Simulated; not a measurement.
Input:

Input:
```yaml
crystal:
  lattice:
    - [3.7700000986, 0.0, 0.0]
    - [-1.8850000493, 3.2649158577, 0.0]
    - [0.0, 0.0, 12.13]
  atoms:
    - { symbol: La, position: [0.0, 0.0, 0.0] }
    - { symbol: La, position: [0.0, 0.0, 0.5] }
    - { symbol: La, position: [0.3333333333, 0.6666666667, 0.25] }
    - { symbol: La, position: [0.6666666667, 0.3333333333, 0.75] }
kpoints:
  mp_grid: { grid: [10, 10, 3] }
hamiltonian:
  xc: r2scan
  pseudopotentials: { paw: { folder: ./paw }, kind: paw }
scf:
  occupations: { method: gaussian, width: 0.1 }
relax:
  f_tol: 0.02
  max_steps: 150
  cell: {}
output: { eigenvalues: true }
```

Output (shortened):

```
Pseudopotential: La, paw, valence charge 11
Functional definition: r2SCAN
Crystal: 4 atoms, lattice volume = 149.305 Å³
Basis set: ecut = 500 eV, 3765 PW (Γ), exchange–correlation on 120×120×360 points (64 copies of the dense FFT grid, shifted against one another)
Bands: 27, of which v1, the nominal top of the filled ones, is band 22 counted from 1 (21 counted from 0)
Symmetry: 24 space group operations
Space group: P63/mmc (ITA 194), of the structure as read, at distance tolerance 5.3e-5 Å
k-points: 28 of 300
iter 1 solved again at ethr=2.61e-3 eV; its pass at ethr=3.10e-3 eV (dr2=1.15e0 eV) is discarded
SCF iter   1: F=—  HF=-25059.683815 eV  |F-HF|=—  |Δ(HF+E_count)|=         —  Δρ=2.64e-2  dr2=1.16e0  dr2_τ=9.62e-3  ethr=2.61e-3  ⟨swp⟩=1.0  Hψ=4931  notcnv=0
preconditioner: auto → Kerker (q_TF=auto, 2.226 Å⁻¹)
SCF iter   2: F=—  HF=-25059.637169 eV  |F-HF|=—  |Δ(HF+E_count)|=   4.66e-2  Δρ=1.46e-2  dr2=3.61e-1  dr2_τ=7.97e-3  ethr=2.61e-3  ⟨swp⟩=4.0  Hψ=1483  notcnv=0
SCF iter   3: F=—  HF=-25059.500129 eV  |F-HF|=—  |Δ(HF+E_count)|=   1.37e-1  Δρ=1.52e-3  dr2=4.96e-3  dr2_τ=8.68e-5  ethr=8.21e-4  ⟨swp⟩=5.0  Hψ=1655  notcnv=0  defer=1
SCF iter   4: F=—  HF=-25059.504302 eV  |F-HF|=—  |Δ(HF+E_count)|=   4.17e-3  Δρ=5.33e-4  dr2=4.93e-4  dr2_τ=6.71e-6  ethr=1.13e-5  ⟨swp⟩=2.6  Hψ=1562  notcnv=0  defer=2
SCF iter   5: F=—  HF=-25059.504558 eV  |F-HF|=—  |Δ(HF+E_count)|=   2.56e-4  Δρ=1.76e-4  dr2=6.86e-5  dr2_τ=9.33e-7  ethr=1.12e-6  ⟨swp⟩=3.0  Hψ=1387  notcnv=0  defer=2
SCF iter   6: F=—  HF=-25059.504639 eV  |F-HF|=—  |Δ(HF+E_count)|=   8.04e-5  Δρ=4.78e-5  dr2=1.23e-5  dr2_τ=4.72e-7  ethr=1.56e-7  ⟨swp⟩=2.7  Hψ=1395  notcnv=0  defer=2
SCF iter   7: F=—  HF=-25059.504639 eV  |F-HF|=—  |Δ(HF+E_count)|=   3.86e-7  Δρ=2.04e-5  dr2=9.65e-7  dr2_τ=1.41e-8  ethr=2.80e-8  ⟨swp⟩=2.0  Hψ=909  notcnv=0  defer=2
SCF iter   8: F=-25059.504640 eV  HF=-25059.504640 eV  |F-HF|=1.80e-8  |Δ(HF+E_count)|=   6.92e-7  Δρ=5.63e-6  dr2=6.85e-8  dr2_τ=8.92e-10  ethr=2.27e-10  ⟨swp⟩=11.7  Hψ=4894  notcnv=0
SCF 1 converged in 8 iterations: F = -25059.504640 eV  dr2 = 6.85e-8
relax step   1: F+E_penalty+E_count = -25059.50463968 eV  Δ(F+E_penalty+E_count) = +0.000e0 eV  max|allowed force component| = 2.776e-17 eV/Å  Δτ_max = 0.0000 Å  P = +0.071 GPa  Ω = 149.305 Å³  (8 SCF iters, dr2 threshold 1.00e-7 eV, accepted)
Crystal: 4 atoms, lattice volume = 149.600 Å³
iter 1 solved again at ethr=1.10e-6 eV; its pass at ethr=3.10e-3 eV (dr2=4.86e-4 eV) is discarded
SCF iter   1: F=—  HF=-25059.504676 eV  |F-HF|=—  |Δ(HF+E_count)|=         —  Δρ=5.50e-4  dr2=5.87e-4  dr2_τ=2.63e-4  ethr=1.10e-6  ⟨swp⟩=3.6  Hψ=5784  notcnv=0
preconditioner: auto → Kerker (q_TF=auto, 2.225 Å⁻¹)
SCF iter   2: F=—  HF=-25059.506673 eV  |F-HF|=—  |Δ(HF+E_count)|=   2.00e-3  Δρ=1.71e-4  dr2=3.60e-5  dr2_τ=4.01e-6  ethr=1.10e-6  ⟨swp⟩=2.6  Hψ=1401  notcnv=0
SCF iter   3: F=—  HF=-25059.506723 eV  |F-HF|=—  |Δ(HF+E_count)|=   5.02e-5  Δρ=9.01e-5  dr2=1.34e-5  dr2_τ=8.97e-8  ethr=8.17e-8  ⟨swp⟩=2.2  Hψ=915  notcnv=0
SCF iter   4: F=—  HF=-25059.506731 eV  |F-HF|=—  |Δ(HF+E_count)|=   7.93e-6  Δρ=2.13e-5  dr2=1.07e-6  dr2_τ=1.77e-8  ethr=3.04e-8  ⟨swp⟩=2.4  Hψ=1324  notcnv=0
SCF iter   5: F=-25059.506732 eV  HF=-25059.506732 eV  |F-HF|=1.15e-7  |Δ(HF+E_count)|=   6.81e-7  Δρ=9.81e-6  dr2=2.12e-7  dr2_τ=2.99e-9  ethr=5.51e-10  ⟨swp⟩=9.4  Hψ=4076  notcnv=0
SCF 2 converged in 5 iterations: F = -25059.506732 eV  dr2 = 2.12e-7
relax step   2: F+E_penalty+E_count = -25059.50673184 eV  Δ(F+E_penalty+E_count) = -2.092e-3 eV  max|allowed force component| = 3.816e-17 eV/Å  Δτ_max = 0.0000 Å  P = +0.015 GPa  Ω = 149.600 Å³  energy of the carried Pulay correction = -2.465e-5 eV  (5 SCF …
Crystal: 4 atoms, lattice volume = 149.615 Å³
Basis set: ecut = 500 eV, 3763 PW (Γ), exchange–correlation on 120×120×360 points (64 copies of the dense FFT grid, shifted against one another)
iter 1 solved again at ethr=7.34e-7 eV; its pass at ethr=3.10e-3 eV (dr2=3.23e-4 eV) is discarded
SCF iter   1: F=—  HF=-25059.506191 eV  |F-HF|=—  |Δ(HF+E_count)|=         —  Δρ=3.92e-4  dr2=2.91e-4  dr2_τ=1.26e-4  ethr=7.34e-7  ⟨swp⟩=3.4  Hψ=5410  notcnv=0  defer=1
preconditioner: auto → Kerker (q_TF=auto, 2.225 Å⁻¹)
SCF iter   2: F=—  HF=-25059.507119 eV  |F-HF|=—  |Δ(HF+E_count)|=   9.28e-4  Δρ=1.25e-4  dr2=1.87e-5  dr2_τ=2.02e-6  ethr=6.60e-7  ⟨swp⟩=2.4  Hψ=1392  notcnv=0
SCF iter   3: F=—  HF=-25059.507157 eV  |F-HF|=—  |Δ(HF+E_count)|=   3.75e-5  Δρ=6.60e-5  dr2=7.05e-6  dr2_τ=4.55e-8  ethr=4.26e-8  ⟨swp⟩=2.0  Hψ=857  notcnv=0
SCF iter   4: F=—  HF=-25059.507161 eV  |F-HF|=—  |Δ(HF+E_count)|=   4.70e-6  Δρ=1.39e-5  dr2=4.63e-7  dr2_τ=6.98e-9  ethr=1.60e-8  ⟨swp⟩=2.2  Hψ=1306  notcnv=0
SCF iter   5: F=—  HF=-25059.507162 eV  |F-HF|=—  |Δ(HF+E_count)|=   3.15e-7  Δρ=6.52e-6  dr2=9.67e-8  dr2_τ=1.38e-9  ethr=1.05e-9  ⟨swp⟩=2.4  Hψ=1390  notcnv=0
SCF iter   6: F=-25059.507162 eV  HF=-25059.507162 eV  |F-HF|=4.27e-9  |Δ(HF+E_count)|=   6.23e-8  Δρ=3.20e-6  dr2=2.75e-8  dr2_τ=1.44e-10  ethr=1.16e-10  ⟨swp⟩=8.0  Hψ=3688  notcnv=0
SCF 3 converged in 6 iterations: F = -25059.507162 eV  dr2 = 2.75e-8
relax step   3: F+E_penalty+E_count = -25059.50716181 eV  Δ(F+E_penalty+E_count) = -4.300e-4 eV  max|allowed force component| = 1.850e-17 eV/Å  Δτ_max = 0.0000 Å  P = +0.006 GPa  Ω = 149.615 Å³  energy of the carried Pulay correction = -2.536e-5 eV  (6 SCF …
Crystal: 4 atoms, lattice volume = 149.615 Å³
iter 1 solved again at ethr=3.42e-7 eV; its pass at ethr=3.10e-3 eV (dr2=1.51e-4 eV) is discarded
SCF iter   1: F=—  HF=-25059.507161 eV  |F-HF|=—  |Δ(HF+E_count)|=         —  Δρ=1.16e-5  dr2=6.10e-8  dr2_τ=4.13e-8  ethr=3.42e-7  ⟨swp⟩=4.7  Hψ=6871  notcnv=0
preconditioner: auto → Kerker (q_TF=auto, 2.225 Å⁻¹)
SCF iter   2: F=—  HF=-25059.507191 eV  |F-HF|=—  |Δ(HF+E_count)|=   3.01e-5  Δρ=6.46e-6  dr2=2.29e-8  dr2_τ=4.63e-9  ethr=1.39e-10  ⟨swp⟩=3.2  Hψ=1558  notcnv=0
SCF iter   3: F=—  HF=-25059.507191 eV  |F-HF|=—  |Δ(HF+E_count)|=   2.40e-8  Δρ=9.85e-7  dr2=2.36e-9  dr2_τ=7.62e-11  ethr=5.20e-11  ⟨swp⟩=3.0  Hψ=1416  notcnv=0
SCF iter   4: F=—  HF=-25059.507191 eV  |F-HF|=—  |Δ(HF+E_count)|=   1.00e-9  Δρ=4.96e-7  dr2=5.73e-10  dr2_τ=1.42e-11  ethr=5.37e-12  ⟨swp⟩=2.8  Hψ=1242  notcnv=0
SCF iter   5: F=—  HF=-25059.507191 eV  |F-HF|=—  |Δ(HF+E_count)|=  3.09e-10  Δρ=1.22e-7  dr2=4.39e-11  dr2_τ=2.45e-12  ethr=1.30e-12  ⟨swp⟩=2.4  Hψ=1325  notcnv=0
SCF iter   6: F=-25059.507191 eV  HF=-25059.507191 eV  |F-HF|=3.64e-12  |Δ(HF+E_count)|=  7.28e-12  Δρ=2.79e-8  dr2=2.99e-12  dr2_τ=2.09e-13  ethr=1.00e-12  ⟨swp⟩=6.1  Hψ=3094  notcnv=0
SCF 4 converged in 6 iterations: F = -25059.507191 eV  dr2 = 2.99e-12
relax step   4: F+E_penalty+E_count = -25059.50719080 eV  Δ(F+E_penalty+E_count) = -2.899e-5 eV  max|allowed force component| = 2.082e-17 eV/Å  Δτ_max = 0.0000 Å  P = +0.006 GPa  Ω = 149.615 Å³  stress off target by 6.52e-3 GPa  SCF on the basis re-selected …
basis re-selected at this cell: Δ(F+E_penalty+E_count) = -2.899e-5 eV, ΔP =  0.000 GPa vs the last step
the relaxation is at rest under the 24 symmetry operations that the run kept from its start: a minimum is not shown …
SCF converged after 6 iterations
Free energy (F): -25059.507191 eV
Harris-Foulkes:  -25059.507191 eV  (|F-HF|=3.64e-12)
Internal energy: -25059.479104 eV  (E = F + TS)
E sigma→0 (E₀):  -25059.493147 eV
Entropy (-TS):   -0.028087 eV (-7.022 meV/atom)
Fermi energy:    10.991985 eV
--- Per-component energies (eV) ---
  E_band       = -211.632785
  E_kinetic    = 743.590350
  E_local      = -1278.603122  (includes V_loc(G=0)·N_el)
  E_nonlocal   = 341.239184
  E_hartree    = 431.843337
  E_xc         = -537.438338
  E_vxc        = -627.094132  (∫ρ·V_xc dr)
  E_paw        = -21751.248892  (= ΣΔE_a)
  E_vpaw       = -286.766930  (= ΣTr[D̂ρ^β])
  E_aug_tail   = -0.000002  (compensation charges beyond the density's cutoff)
  E_vtau       = 32.315208  (kinetic-family band-sum trace: ∫τ·v_τ [+ j·A + Jᵃ·Aᵃ] dr)
  E_ewald      = -3009.134513
  E_core_change = 0.272892  (= ΣΔE_core)
  E_smearing   = -0.028087  (= −TS)
  E_closure    =  0.000000  (closes the sum)
  Σ components = -25059.507191   (vs F -25059.507191, Δ=0.00e0)
  [band-id]    e_kinetic+e_local+e_nonlocal+2·e_hartree+e_vxc+e_vpaw+e_augmentation_tail+e_vtau = -211.632771   (vs E_band -211.632785, Δ=1.47e-5)
--- Forces (eV/Å), atoms counted from 1 ---
  atom   1  La     0.00000000     0.00000000     0.00000000
  atom   2  La     0.00000000     0.00000000     0.00000000
  atom   3  La     0.00000000     0.00000000     0.00000000
  atom   4  La     0.00000000     0.00000000     0.00000000
  max |Σ_I F_I| component: 9.25e-18 eV/Å
--- Stress (GPa, compression-positive) ---
        0.006519       0.000000       0.000000
        0.000000       0.006519       0.000000
        0.000000       0.000000       0.005313
  P = ⅓ Tr σ = 0.0061 GPa (0.061 kbar)
--- Band table (eV; the first three rows and the last of 28) ---
  k-point 0: bands = ["-23.0630", "-22.9629", "-22.9326", "-22.8284", "-7.0574", "-6.3686", "-6.3443", "-5.8172", "-5.8172", "-5.7351", "-5.7351", "-5.6946", "-5.6946", "-5.6097", "-5.6097", "-5.5603", "7.6696", "9.0662", "9.0868", "9.1561", "11.5229", …
  k-point 1: bands = ["-23.0481", "-23.0073", "-22.8872", "-22.8444", "-6.9678", "-6.7167", "-5.9729", "-5.8042", "-5.8042", "-5.7692", "-5.7692", "-5.6742", "-5.6597", "-5.6597", "-5.6233", "-5.6233", "7.8944", "8.4731", "9.2065", "9.2771", "11.7271", …
  k-point 2: bands = ["-23.0465", "-22.9511", "-22.9208", "-22.8216", "-7.0142", "-6.3861", "-6.3658", "-5.9197", "-5.8507", "-5.7994", "-5.7698", "-5.7581", "-5.7175", "-5.7120", "-5.6215", "-5.5797", "7.9393", "9.3075", "9.3223", "9.4007", "11.1956", …
  k-point 27: bands = ["-22.8281", "-22.8250", "-22.7912", "-22.7882", "-6.7422", "-6.7141", "-6.7027", "-6.5827", "-6.4579", "-6.4415", "-6.2920", "-6.2471", "-6.0643", "-5.9383", "-5.8954", "-5.8529", "9.8571", "9.8637", "10.3990", "10.6521", "10.7468", …
--- Relaxed structure (3 steps of the walk, 3 accepted, 1 SCFs on fresh bases) ---
  F+E_penalty+E_count = -25059.50719080 eV   max|allowed force component| = 2.082e-17 eV/Å   (the final SCF, on the basis selected at the relaxed cell)
  cell:  # Å, volume = 149.6150 Å³
    - [3.790212774809951, 0.0, 2.247280368504308e-19]
    - [-1.8951063874049754, 3.2824205487337252, -1.123640184252146e-19]
    - [7.230639298896173e-19, 0.0, 12.025888896695971]
  atoms:
    - { symbol: La, position: [0.0, 0.0, 0.0] }
    - { symbol: La, position: [0.0, 0.0, 0.5] }
    - { symbol: La, position: [0.3333333333333333, 0.6666666666666667, 0.25] }
    - { symbol: La, position: [0.6666666666666667, 0.3333333333333333, 0.75] }
```

Cost: about 50 core-seconds (a rough figure) on shared cores.

Space group P6_3/mmc (dhcp (α-La type)). Symmetry was held in the r²SCAN relaxation. Scalar-relativistic: spin–orbit coupling is off unless named, which matters more the heavier the elements.

Potentials: the earlier of the program's two PAW sets. The files were generated under PBE; for other functionals the program regenerates the frozen cores, and for LDA and PBEsol the local potential too.

The program is a plane-wave DFT code.
